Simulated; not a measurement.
A run. Input:

Input:
```yaml
crystal:
  lattice:
    - [0.0, 2.5907322812, 2.5907322812]
    - [2.5907322812, 0.0, 2.5907322812]
    - [2.5907322812, 2.5907322812, 0.0]
  atoms:
    - { symbol: Mg, position: [0.0, 0.0, 0.0] }
    - { symbol: S, position: [0.5, 0.5, 0.5] }
kpoints:
  mp_grid: { grid: [8, 8, 8] }
hamiltonian:
  xc: pbesol
  pseudopotentials: { paw: { folder: ./paw }, kind: paw }
scf:
  occupations: { method: fixed }
phonons:
  method: dfpt
  response_accuracy: low
  qmesh: [4, 4, 4]
  interpolated_qmesh: [18, 18, 18]
  dielectric: true
  rigid_motions: translations
  temperatures: { t_max: 1000, t_step: 50 }
  qpath:
    path:
      - [[0.0, 0.0, 0.0], [0.5, 0.0, 0.5], [0.625, 0.25, 0.625]]  # Γ-X-U
      - [[0.375, 0.375, 0.75], [0.0, 0.0, 0.0], [0.5, 0.5, 0.5], [0.5, 0.25, 0.75], [0.5, 0.0, 0.5]]  # K-Γ-L-W-X
    npoints: 13
```

Output (shortened):

```
zone centre: on kpoints.mp_grid the ground state, and the responses unless they are solved on pairs of k-points, stand on 59 of the mesh's 512 k-points, …
Pseudopotentials: kind: paw
Pseudopotential: Mg, paw, valence charge 10
Pseudopotential: S, paw, valence charge 6
Functional definition: PBEsol
Crystal: 2 atoms, lattice volume = 34.777 Å³
Basis set: ecut = 420 eV, 645 PW (Γ), exchange–correlation on 50×50×50 points (8 copies of the dense FFT grid, shifted against one another)
Bands: 12, of which v1, the nominal top of the filled ones, is band 8 counted from 1 (7 counted from 0)
Symmetry: 48 space group operations
k-points: 59 of 512 (irreducible under 8 space group operations, time reversal used)
PAW frozen core: Mg, regenerated for the run's functional, and the local potential with it
PAW frozen core: S, regenerated for the run's functional, and the local potential with it
Initial density: superposition of atomic densities (chi_scale 0.1, normalization cell, long waves kept (reshape's long-wave potential 0.00 eV rms))
Initial wavefunctions: pseudopotential atomic-orbital guess
Eigensolver: davidson
Functional: x = pbesol(κ = 0.804, μ = 0.12345679012345678), c = pbesol(β = 0.046)
all-band conjugate gradients solve this SCF's bands
SCF 1 converged in 7 iterations: F = -2799.918257 eV  dr2 = 1.71e-11
── the response to a field inside a basis, on 8×8×8 k-points: an SCF that follows is theirs, and a resumed run solves both again ──
Crystal: 2 atoms, lattice volume = 34.777 Å³
Bands: 9, of which v1, the nominal top of the filled ones, is band 8 counted from 1 (7 counted from 0)
k-points: 60 of 512 (irreducible under 12 space group operations)
Initial density: handed on by an earlier stage of this run
Initial wavefunctions: pseudopotential atomic-orbital guess (no wavefunctions were taken with the density)
Eigensolver: Dense (60 Hₖ)
all-band conjugate gradients don't solve this SCF's bands (scf.eigensolver.kind)
SCF 1 converged in 3 iterations: F = -2799.917472 eV  dr2 = 1.23e-8
SCF converged after 7 iterations
Free energy (F): -2799.918257 eV
Harris-Foulkes:  -2799.918257 eV  (|F-HF|=1.18e-11)
Internal energy: -2799.918257 eV  (E = F + TS)
E sigma→0 (E₀):  -2799.918257 eV
Fermi energy:    6.452394 eV
--- Per-component energies (eV) ---
  E_band       = -328.983858
  E_kinetic    = 178.385849
  E_local      = -1757.774620  (includes V_loc(G=0)·N_el)
  E_nonlocal   = 229.832249
  E_hartree    = 596.131142
  E_xc         = -115.975445
  E_vxc        = -118.870241  (∫ρ·V_xc dr)
  E_paw        = -882.499603  (= ΣΔE_a)
  E_vpaw       = -52.819231  (= ΣTr[D̂ρ^β])
  E_aug_tail   = -0.000149  (compensation charges beyond the density's cutoff)
  E_ewald      = -1048.138491
  E_core_change = 0.120812  (= ΣΔE_core)
  E_smearing   =  0.000000  (= −TS)
  E_closure    = 0.000000  (closes the sum)
  Σ components = -2799.918257   (vs F -2799.918257, Δ=0.00e0)
--- Band table (eV; the first three rows and the last of 59) ---
  k-point 0: bands = ["-67.8369", "-34.7777", "-34.7777", "-34.7777", "-6.2996", "6.4524", "6.4524", "6.4524", "10.1456", "14.2563", "14.2563", "14.2563"]
  k-point 1: bands = ["-67.8368", "-34.7787", "-34.7778", "-34.7778", "-6.1429", "5.3766", "6.3471", "6.3471", "10.9492", "13.9465", "14.5110", "14.5110"]
  k-point 2: bands = ["-67.8367", "-34.7813", "-34.7782", "-34.7782", "-5.7178", "3.5766", "6.1182", "6.1182", "11.3221", "14.1662", "14.1662", "14.7130"]
  k-point 58: bands = ["-67.8364", "-34.7823", "-34.7823", "-34.7805", "-4.5058", "3.1233", "3.1233", "4.0282", "11.6995", "14.2829", "14.2829", "14.4595"]
  band table: 12 of 12 bands, residual norms ≤ 1.0e-3 eV
--- Phonons (Γ-DFPT): 2 representative perturbations + reference, on 59 of 512 k-points (Σ response iterations 4) ---
  k mesh reduced under 8 symmetry operations, with k and −k counted as one. Each operation leaves every solved perturbation unchanged …
  ASR residual: 1.959e-4 → 0.000e0 eV/Å²; symmetrization residual: 4.531e-5 eV/Å²
  ASR residual per site (eV/Å²): 1.96e-4 2.59e-6
  Γ frequencies (cm⁻¹): 0.00 0.00 0.00 242.81 242.81 242.81
  ε∞ (high-frequency dielectric tensor):
        5.527721     0.000000     0.000000
        0.000000     5.527721     0.000000
        0.000000     0.000000     5.527721
  ε⁰ (static dielectric tensor: ions relaxed, cell fixed):
       14.787941     0.000000     0.000000
        0.000000    14.787941     0.000000
        0.000000     0.000000    14.787941
  ε⁰ − ε∞ (ionic part):
        9.260220     0.000000     0.000000
        0.000000     9.260220     0.000000
        0.000000     0.000000     9.260220
  softest optical mode at Γ: 242.81 cm⁻¹; the repairs (sum rule, projections) moved no ω² at Γ by more than (2.29 cm⁻¹)²
  Born effective charges Z* (e; rows j = field, columns β = displacement):
    site 0:
         2.30960    0.00000    0.00000
         0.00000    2.30960    0.00000
         0.00000    0.00000    2.30960
    site 1:
        -2.30960    0.00000    0.00000
         0.00000   -2.30960    0.00000
         0.00000    0.00000   -2.30960
  Z* charge neutrality: 1.983e-4 e pre-enforcement
  solved inside a basis spanned on kpoints, on 8×8×8 k-points, its susceptibility summed on 12×12×12: ε∞ is read to err by 1.4e-2, Z* by 1.1e-2 e (field_mesh …
  optical modes at Γ without the LO–TO term, one row a degenerate level:
      ω (cm⁻¹)  modes    IR ((D/Å)²/amu)
        242.81      3            26.7059
  optical modes at Γ + LO–TO along q̂ = [1.0000, 0.0000, 0.0000]:
      ω (cm⁻¹)  modes    IR ((D/Å)²/amu)
        242.81      2            17.8039
        397.14      1             8.9020
  optical modes at Γ + LO–TO along q̂ = [0.0000, 1.0000, 0.0000]:
      ω (cm⁻¹)  modes    IR ((D/Å)²/amu)
        242.81      2            17.8039
        397.14      1             8.9020
  optical modes at Γ + LO–TO along q̂ = [0.0000, 0.0000, 1.0000]:
      ω (cm⁻¹)  modes    IR ((D/Å)²/amu)
        242.81      2            17.8039
        397.14      1             8.9020
  non-analytic LO–TO correction: the dipole-dipole term of the run's Born effective charges and high-frequency dielectric tensor (where they are solved with …
--- Phonons (arbitrary-q DFPT): 8 irreducible q on the 4×4×4 mesh ---
  q = [0.0000, 0.0000, 0.0000] (star 1, of the zone-centre solve; hermiticity 3.02e-5, symmetrization 2.63e-13):  0.00  0.00 0.00 242.81 242.81 242.81
  q = [0.0000, 0.0000, 0.2500] (star 8, 2 solved perturbations on 288 of 512 k-point pairs; hermiticity 4.62e-6, symmetrization 3.86e-13): 114.91 114.91 192.92 232.25 232.25 388.13
  q = [0.0000, 0.0000, -0.5000] (star 4, 2 solved perturbations on 150 of 512 k-point pairs; hermiticity 4.45e-14, symmetrization 6.49e-13): 179.52 179.52 203.88 203.88 293.08 362.01
  q = [0.0000, 0.2500, 0.2500] (star 6, 4 solved perturbations in 528 linear systems a pass and spin channel, the states on 164 of 512 k-point pairs; hermiticity 1.05e-5, symmetrization 4.36e-13): 106.74 106.74 215.41 256.25 256.25 311.27
  q = [0.0000, 0.2500, -0.5000] (star 24, 4 solved perturbations in 1600 linear systems a pass and spin channel, the states on 512 of 512 k-point pairs; hermiticity 1.28e-5, symmetrization 1.74e-13): 150.17 183.68 222.69 243.17 274.76 302.12
  q = [0.0000, 0.2500, -0.2500] (star 12, 4 solved perturbations in 904 linear systems a pass and spin channel, the states on 288 of 512 k-point pairs; hermiticity 1.24e-5, symmetrization 3.34e-13): 154.95 182.23 200.78 255.65 272.71 319.04
  q = [0.0000, -0.5000, -0.5000] (star 3, 4 solved perturbations in 308 linear systems a pass and spin channel, the states on 95 of 512 k-point pairs; hermiticity 1.13e-5, symmetrization 3.05e-13): 123.73 123.73 182.00 269.24 269.24 304.64
  q = [0.2500, -0.5000, -0.2500] (star 6, 4 solved perturbations in 502 linear systems a pass and spin channel, the states on 164 of 512 k-point pairs; hermiticity 9.83e-6, symmetrization 4.28e-13): 168.59 168.59 234.34 235.69 288.07 288.07
  sum rule: each row above includes the acoustic sum rule's correction from the zone centre's row sums; it moved no ω² by more than (1.48 cm⁻¹)²
  mesh force constants: q→R imaginary residual 3.45e-18; ASR residual 1.959e-4 → 0.000e0 eV/Å²; symmetrization residual 2.665e-15 eV/Å²
  interpolated dispersion: 81 rows × 6 modes
  density of states and harmonic sums: on the 18×18×18 q-mesh, interpolated from the force constants of a 4×4×4 supercell (with the dipole–dipole term)
  largest difference from the sums on the solved wave vectors: F 9.37e-3 eV, S 1.34e-5 and C_V 3.97e-6 eV/K
  zero-point energy: 0.083520 eV/cell   skipped modes (ω ≤ 0): 3   left out of the sums: 8.57e-5 of the cell's modes …
```

Cost: about 4 core-minutes (a rough figure) on shared cores.

Space group Fm-3m (rock salt). Symmetry was held in the PBEsol relaxation.

Potentials: the earlier of the program's two PAW sets. The files were generated under PBE; for other functionals the program regenerates the frozen cores, and for LDA and PBEsol the local potential too.

The program is a plane-wave DFT code.
